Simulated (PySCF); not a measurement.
A molecule has these computed properties:

```
Property                                                                                                   Value
----------------------------------------------------------------------------------------------------  ----------
dipole moment (PBE/def2-TZVPD, PySCF; gas phase, geometry B3LYP-D3(BJ)/def2-TZVP)                         1.14 D
mean static polarisability (CAM-B3LYP/def2-TZVPD, PySCF; gas phase, geometry B3LYP-D3(BJ)/def2-TZVP)  62.3 bohr³
orbital gap (PBE/def2-TZVPD, PySCF; gas phase, geometry B3LYP-D3(BJ)/def2-TZVP)                          4.93 eV
highest occupied level (CAM-B3LYP/def2-TZVPD, PySCF; gas phase, geometry B3LYP-D3(BJ)/def2-TZVP)        -8.92 eV
highest occupied level (PBE/def2-TZVPD, PySCF; gas phase, geometry B3LYP-D3(BJ)/def2-TZVP)              -6.61 eV
dipole moment (CAM-B3LYP/def2-TZVPD, PySCF; gas phase, geometry B3LYP-D3(BJ)/def2-TZVP)                   1.33 D
mean static polarisability (PBE/def2-TZVPD, PySCF; gas phase, geometry B3LYP-D3(BJ)/def2-TZVP)        66.0 bohr³
orbital gap (CAM-B3LYP/def2-TZVPD, PySCF; gas phase, geometry B3LYP-D3(BJ)/def2-TZVP)                    8.75 eV
```

To which candidate do these values belong?
A. HIZn (SMILES [ZnH][I])
B. CHI2 (SMILES I[CH]I, multiplicity 2)
C. I2Zn (SMILES [I][Zn][I])
D. HISe (SMILES [SeH]I)

A, HIZn (SMILES [ZnH][I]). The others differ: HISe (SMILES [SeH]I) has orbital gap 1.93 eV (PBE/def2-TZVPD, PySCF) and dipole moment 0.69 D (PBE/def2-TZVPD, PySCF); CHI2 (SMILES I[CH]I, multiplicity 2) has dipole moment 0.38 D (PBE/def2-TZVPD, PySCF; gas phase, geometry r2SCAN-D4/def2-SVP) and mean static polarisability 90.0 bohr³ (PBE/def2-TZVPD, PySCF; gas phase, geometry r2SCAN-D4/def2-SVP); I2Zn (SMILES [I][Zn][I]) has dipole moment 0.00 D (PBE/def2-TZVPD, PySCF; gas phase, geometry PBE-D3(BJ)/def2-SVP) and mean static polarisability 105 bohr³ (PBE/def2-TZVPD, PySCF; gas phase, geometry PBE-D3(BJ)/def2-SVP).
